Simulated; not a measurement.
Input:

Input:
```yaml
crystal:
  lattice:
    - [-1.655, 1.655, 1.655]
    - [1.655, -1.655, 1.655]
    - [1.655, 1.655, -1.655]
  atoms:
    - { symbol: Ta, position: [0.0, 0.0, 0.0] }
kpoints:
  mp_grid: { grid: [14, 14, 14] }
basis: { xc_grid: 2 }
hamiltonian:
  xc: pbe
  pseudopotentials: { paw: { folder: ./paw }, kind: paw }
scf:
  occupations: { method: gaussian, width: 0.1 }
relax:
  f_tol: 0.02
  max_steps: 150
  cell: {}
output: { eigenvalues: true }
```

Output (shortened):

```
Pseudopotential: Ta, paw, valence charge 13
Functional definition: PBE
Crystal: 1 atoms, lattice volume = 18.132 Å³
Basis set: ecut = 420 eV, 369 PW (Γ), exchange–correlation on 40×40×40 points (8 copies of the dense FFT grid, shifted against one another)
Bands: 11, of which v1, the nominal top of the filled ones, is band 7 counted from 1 (6 counted from 0)
Symmetry: 48 space group operations
Space group: Im-3m (ITA 229), of the structure as read, at distance tolerance 2.6e-5 Å
k-points: 104 of 2744
SCF iter   1: F=—  HF=-9933.354551 eV  |F-HF|=—  |Δ(HF+E_count)|=         —  Δρ=4.12e-2  dr2=3.21e-1  ethr=3.10e-3  ⟨swp⟩=5.0  Hψ=5911  notcnv=0
preconditioner: auto → none
SCF iter   2: F=—  HF=-9933.242410 eV  |F-HF|=—  |Δ(HF+E_count)|=   1.12e-1  Δρ=1.55e-2  dr2=2.41e-2  ethr=2.47e-3  ⟨swp⟩=2.6  Hψ=2669  notcnv=0  defer=33
SCF iter   3: F=—  HF=-9933.240763 eV  |F-HF|=—  |Δ(HF+E_count)|=   1.65e-3  Δρ=4.60e-3  dr2=1.29e-3  ethr=1.86e-4  ⟨swp⟩=2.3  Hψ=1564  notcnv=0  defer=33
SCF iter   4: F=—  HF=-9933.241059 eV  |F-HF|=—  |Δ(HF+E_count)|=   2.97e-4  Δρ=1.90e-4  dr2=1.63e-6  ethr=9.94e-6  ⟨swp⟩=1.0  Hψ=1111  notcnv=0  defer=33
SCF iter   5: F=—  HF=-9933.241064 eV  |F-HF|=—  |Δ(HF+E_count)|=   4.73e-6  Δρ=2.68e-5  dr2=3.28e-8  ethr=7.69e-10  ⟨swp⟩=7.7  Hψ=5819  notcnv=0
SCF iter   6: F=-9933.241064 eV  HF=-9933.241064 eV  |F-HF|=2.75e-10  |Δ(HF+E_count)|=   7.29e-9  Δρ=3.41e-6  dr2=5.35e-10  ethr=2.53e-10  ⟨swp⟩=2.0  Hψ=3451  notcnv=0
SCF 1 converged in 6 iterations: F = -9933.241064 eV  dr2 = 5.35e-10
relax step   1: F+E_penalty+E_count = -9933.24106397 eV  Δ(F+E_penalty+E_count) = +0.000e0 eV  max|allowed force component| = 0.000e0 eV/Å  Δτ_max = 0.0000 Å  P = +1.680 GPa  Ω = 18.132 Å³  (6 SCF iters, dr2 threshold 1.00e-7 eV, accepted)
Crystal: 1 atoms, lattice volume = 18.741 Å³
iter 1 solved again at ethr=1.55e-7 eV; its pass at ethr=3.10e-3 eV (dr2=2.02e-5 eV) is discarded
SCF iter   1: F=—  HF=-9933.234671 eV  |F-HF|=—  |Δ(HF+E_count)|=         —  Δρ=5.97e-4  dr2=1.64e-5  ethr=1.55e-7  ⟨swp⟩=3.0  Hψ=8542  notcnv=0
preconditioner: auto → none
SCF iter   2: F=—  HF=-9933.234660 eV  |F-HF|=—  |Δ(HF+E_count)|=   1.15e-5  Δρ=2.94e-4  dr2=3.81e-6  ethr=1.26e-7  ⟨swp⟩=1.8  Hψ=1308  notcnv=0
SCF iter   3: F=-9933.234656 eV  HF=-9933.234656 eV  |F-HF|=5.10e-8  |Δ(HF+E_count)|=   3.58e-6  Δρ=2.63e-5  dr2=8.13e-8  ethr=7.69e-10  ⟨swp⟩=2.9  Hψ=4237  notcnv=0
SCF 2 converged in 3 iterations: F = -9933.234656 eV  dr2 = 8.13e-8
relax step   2: F+E_penalty+E_count = -9933.23465628 eV  Δ(F+E_penalty+E_count) = +6.408e-3 eV  max|allowed force component| = 0.000e0 eV/Å  Δτ_max = 0.0000 Å  P = -4.803 GPa  Ω = 18.741 Å³  energy of the carried Pulay correction = -1.382e-4 eV  (3 SCF iters, …
Crystal: 1 atoms, lattice volume = 18.286 Å³
iter 1 solved again at ethr=6.64e-8 eV; its pass at ethr=3.10e-3 eV (dr2=8.63e-6 eV) is discarded
SCF iter   1: F=—  HF=-9933.241807 eV  |F-HF|=—  |Δ(HF+E_count)|=         —  Δρ=4.28e-4  dr2=7.76e-6  ethr=6.64e-8  ⟨swp⟩=3.1  Hψ=8532  notcnv=0
preconditioner: auto → none
SCF iter   2: F=—  HF=-9933.241802 eV  |F-HF|=—  |Δ(HF+E_count)|=   4.87e-6  Δρ=2.12e-4  dr2=1.92e-6  ethr=5.97e-8  ⟨swp⟩=1.3  Hψ=1198  notcnv=0
SCF iter   3: F=—  HF=-9933.241801 eV  |F-HF|=—  |Δ(HF+E_count)|=   1.13e-6  Δρ=1.58e-5  dr2=3.27e-8  ethr=1.48e-8  ⟨swp⟩=2.1  Hψ=1723  notcnv=0
SCF iter   4: F=—  HF=-9933.241801 eV  |F-HF|=—  |Δ(HF+E_count)|=   5.00e-7  Δρ=2.80e-6  dr2=5.60e-10  ethr=2.51e-10  ⟨swp⟩=2.0  Hψ=1652  notcnv=0
SCF iter   5: F=—  HF=-9933.241801 eV  |F-HF|=—  |Δ(HF+E_count)|=  4.55e-11  Δρ=3.57e-7  dr2=1.00e-11  ethr=4.31e-12  ⟨swp⟩=1.9  Hψ=1602  notcnv=0
SCF iter   6: F=-9933.241801 eV  HF=-9933.241801 eV  |F-HF|=1.82e-12  |Δ(HF+E_count)|=  3.64e-12  Δρ=1.15e-8  dr2=7.84e-15  ethr=1.00e-12  ⟨swp⟩=4.5  Hψ=3647  notcnv=0
SCF 3 converged in 6 iterations: F = -9933.241801 eV  dr2 = 7.84e-15
relax step   3: F+E_penalty+E_count = -9933.24180076 eV  Δ(F+E_penalty+E_count) = -7.368e-4 eV  max|allowed force component| = 0.000e0 eV/Å  Δτ_max = 0.0000 Å  P = -0.060 GPa  Ω = 18.286 Å³  energy of the carried Pulay correction = -3.538e-5 eV  (6 SCF iters, accepted)
Crystal: 1 atoms, lattice volume = 18.281 Å³
iter 1 solved again at ethr=8.65e-12 eV; its pass at ethr=3.10e-3 eV (dr2=1.12e-9 eV) is discarded
SCF iter   1: F=—  HF=-9933.241801 eV  |F-HF|=—  |Δ(HF+E_count)|=         —  Δρ=5.31e-6  dr2=1.26e-9  ethr=8.65e-12  ⟨swp⟩=3.2  Hψ=8293  notcnv=0
preconditioner: auto → none
SCF iter   2: F=-9933.241803 eV  HF=-9933.241803 eV  |F-HF|=3.42e-10  |Δ(HF+E_count)|=   2.24e-6  Δρ=2.60e-6  dr2=2.80e-10  ethr=8.65e-12  ⟨swp⟩=3.0  Hψ=2897  notcnv=0
SCF 4 converged in 2 iterations: F = -9933.241803 eV  dr2 = 2.80e-10
relax step   4: F+E_penalty+E_count = -9933.24180301 eV  Δ(F+E_penalty+E_count) = -2.256e-6 eV  max|allowed force component| = 0.000e0 eV/Å  Δτ_max = 0.0000 Å  P = -0.001 GPa  Ω = 18.281 Å³  energy of the carried Pulay correction = -3.415e-5 eV  (2 SCF iters, …
Crystal: 1 atoms, lattice volume = 18.281 Å³
iter 1 solved again at ethr=1.11e-8 eV; its pass at ethr=3.10e-3 eV (dr2=1.44e-6 eV) is discarded
SCF iter   1: F=—  HF=-9933.241834 eV  |F-HF|=—  |Δ(HF+E_count)|=         —  Δρ=1.68e-5  dr2=7.09e-9  ethr=1.11e-8  ⟨swp⟩=3.0  Hψ=9466  notcnv=0
preconditioner: auto → none
SCF iter   2: F=—  HF=-9933.241836 eV  |F-HF|=—  |Δ(HF+E_count)|=   2.24e-6  Δρ=8.09e-6  dr2=1.53e-9  ethr=5.45e-11  ⟨swp⟩=2.3  Hψ=1780  notcnv=0
SCF iter   3: F=—  HF=-9933.241836 eV  |F-HF|=—  |Δ(HF+E_count)|=  5.28e-10  Δρ=4.49e-7  dr2=1.02e-11  ethr=1.18e-11  ⟨swp⟩=2.1  Hψ=1818  notcnv=0
SCF iter   4: F=-9933.241836 eV  HF=-9933.241836 eV  |F-HF|=1.46e-11  |Δ(HF+E_count)|=  9.09e-12  Δρ=7.41e-8  dr2=5.84e-13  ethr=1.00e-12  ⟨swp⟩=5.0  Hψ=3764  notcnv=0
SCF 5 converged in 4 iterations: F = -9933.241836 eV  dr2 = 5.84e-13
relax step   5: F+E_penalty+E_count = -9933.24183631 eV  Δ(F+E_penalty+E_count) = -3.330e-5 eV  max|allowed force component| = 0.000e0 eV/Å  Δτ_max = 0.0000 Å  P =  0.000 GPa  Ω = 18.281 Å³  stress off target by 4.31e-4 GPa  SCF on the basis re-selected at …
basis re-selected at this cell: Δ(F+E_penalty+E_count) = -3.330e-5 eV, ΔP = +0.000 GPa vs the last step
SCF converged after 4 iterations
Stability not checked: this state was not tested for a lower state beside it, because too few of the mixer's solves of this state at the end of the SCF gave a …
Free energy (F): -9933.241836 eV
Harris-Foulkes:  -9933.241836 eV  (|F-HF|=1.46e-11)
Internal energy: -9933.237280 eV  (E = F + TS)
E sigma→0 (E₀):  -9933.239558 eV
Entropy (-TS):   -0.004556 eV (-4.556 meV/atom)
Fermi energy:    18.188615 eV
--- Per-component energies (eV) ---
  E_band       = -109.289169
  E_kinetic    = 392.929133
  E_local      = -555.827938  (includes V_loc(G=0)·N_el)
  E_nonlocal   = -11.019994
  E_hartree    = 200.538039
  E_xc         = -321.068800
  E_vxc        = -233.397897  (∫ρ·V_xc dr)
  E_paw        = -8304.622462  (= ΣΔE_a)
  E_vpaw       = -103.048622  (= ΣTr[D̂ρ^β])
  E_aug_tail   = 0.000091  (compensation charges beyond the density's cutoff)
  E_ewald      = -1334.165350
  E_smearing   = -0.004556  (= −TS)
  E_closure    = 0.000000  (closes the sum)
  Σ components = -9933.241836   (vs F -9933.241836, Δ=0.00e0)
  [band-id]    e_kinetic+e_local+e_nonlocal+2·e_hartree+e_vxc+e_vpaw+e_augmentation_tail = -109.289149   (vs E_band -109.289169, Δ=1.94e-5)
--- Forces (eV/Å), atoms counted from 1 ---
  atom   1  Ta     0.00000000     0.00000000     0.00000000
  max |Σ_I F_I| component: 0.0 eV/Å
--- Stress (GPa, compression-positive) ---
       -0.000431       0.000000       0.000000
        0.000000      -0.000431       0.000000
        0.000000       0.000000      -0.000431
  P = ⅓ Tr σ = -0.0004 GPa (-0.004 kbar)
--- Band table (eV; the first three rows and the last of 104) ---
  k-point 0: bands = ["-48.9335", "-14.8769", "-14.8769", "-14.8769", "10.3360", "18.9264", "18.9264", "18.9264", "22.1513", "22.1513", "32.7164"]
  k-point 1: bands = ["-48.9281", "-14.9371", "-14.8956", "-14.8772", "10.5590", "18.7815", "18.8819", "19.1452", "21.9210", "22.1515", "32.9151"]
  k-point 2: bands = ["-48.9132", "-15.1030", "-14.9475", "-14.8781", "11.1904", "18.4027", "18.6756", "19.7904", "21.5486", "22.1719", "33.3389"]
  k-point 103: bands = ["-48.7440", "-15.6620", "-15.6620", "-15.6620", "14.4728", "14.4728", "24.9182", "24.9182", "24.9182", "26.6532", "26.6532"]
--- Relaxed structure (4 steps of the walk, 3 accepted, 1 SCFs on fresh bases) ---
  F+E_penalty+E_count = -9933.24183631 eV   max|allowed force component| = 0.000e0 eV/Å   (the final SCF, on the basis selected at the relaxed cell)
  cell:  # Å, volume = 18.2808 Å³
    - [-1.6595057879821187, 1.6595057879821187, 1.6595057879821187]
    - [1.6595057879821187, -1.6595057879821187, 1.6595057879821187]
    - [1.6595057879821187, 1.6595057879821187, -1.6595057879821187]
  atoms:
    - { symbol: Ta, position: [0.0, 0.0, 0.0] }
```

Cost: roughly 6 core-seconds on shared cores.

The cell was relaxed with PBE under the symmetry of its start. No spin polarisation was allowed. Scalar-relativistic: spin–orbit coupling is off unless named, which matters more the heavier the elements.

Potentials: the earlier of the program's two PAW sets.

The program is a plane-wave DFT code.
